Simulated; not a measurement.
LaHO2:
```cif
data_H2La2O4
_chemical_formula_sum 'La2 H2 O4'
_space_group_name_H-M_alt 'P 1'
_space_group_IT_number 1
_cell_length_a 4.44752
_cell_length_b 3.94278
_cell_length_c 6.42466
_cell_angle_alpha 90.000
_cell_angle_beta 107.323
_cell_angle_gamma 90.000
loop_
_space_group_symop_operation_xyz
  'x, y, z'
loop_
_atom_site_label
_atom_site_type_symbol
_atom_site_fract_x
_atom_site_fract_y
_atom_site_fract_z
_atom_site_occupancy
La1 La 0.33017 0.75000 0.69286 1
La2 La 0.66983 0.25000 0.30714 1
H1 H 0.02177 0.25000 0.93076 1
H2 H 0.97823 0.75000 0.06924 1
O1 O 0.24034 0.25000 0.46236 1
O2 O 0.75966 0.75000 0.53764 1
O3 O 0.24191 0.25000 0.94010 1
O4 O 0.75809 0.75000 0.05990 1
```

This is the r²SCAN-relaxed structure.

Problem. All from r²SCAN in a plane-wave PAW code, unless another level is named. Give the Bader charges.

Solution. La +2.15, H +0.54, O -1.38 to -1.32 e.

Space group P2_1/m. The workflow started from a Materials Project entry (that database holds measured and hypothetical structures alike); the Crystallography Open Database copy checked does not list it. Whether it is the stable phase at ambient conditions was not checked. Symmetry was held in the r²SCAN relaxation; its stability against distortions is not shown here. Spin–orbit coupling is left out wherever it is not named.

Potentials: the later of the program's two PAW sets.
